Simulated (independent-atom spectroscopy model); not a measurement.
# X-ray reflectivity of SiC / GaAs

Calculated: specular X-ray reflectivity by Parratt recursion with Névot-Croce roughness and Henke factors; no beam divergence or background; θ is the grazing angle of incidence, not 2θ. Photon energy 10000 eV; layers from the top.

```
layer  density (g/cm³)  thickness (nm)  roughness of its top (nm)
  SiC             2.97            2.63                       0.35
 GaAs             5.32       substrate                       0.61
```

```
θ (°)  log₁₀ R
  0.1    -0.01
 0.15    -0.01
  0.2    -0.02
 0.25    -0.41
  0.3    -1.27
 0.35    -1.77
  0.4    -2.17
 0.45    -2.53
  0.5    -2.86
 0.55    -3.18
  0.6    -3.46
 0.65    -3.70
  0.7    -3.87
 0.75    -3.97
  0.8    -4.02
 0.85    -4.05
  0.9    -4.07
 0.95    -4.10
    1    -4.13
 1.05    -4.18
  1.1    -4.23
 1.15    -4.29
  1.2    -4.36
 1.25    -4.44
  1.3    -4.52
 1.35    -4.61
  1.4    -4.71
 1.45    -4.81
  1.5    -4.91
 1.55    -5.02
  1.6    -5.14
 1.65    -5.25
  1.7    -5.36
 1.75    -5.47
  1.8    -5.58
 1.85    -5.68
  1.9    -5.77
 1.95    -5.86
    2    -5.93
 2.05    -6.01
  2.1    -6.07
 2.15    -6.14
  2.2    -6.20
 2.25    -6.26
  2.3    -6.32
 2.35    -6.38
  2.4    -6.45
 2.45    -6.52
  2.5    -6.59
 2.55    -6.66
  2.6    -6.74
 2.65    -6.81
  2.7    -6.89
 2.75    -6.97
  2.8    -7.05
 2.85    -7.13
  2.9    -7.21
 2.95    -7.30
    3    -7.38
 3.05    -7.46
```

The reflectivity stays below one half from 0.25° on. Away from its ends the grid shows no minima deeper than 0.02 in log₁₀ R, and log₁₀ R is -7.5 at 3.05°.
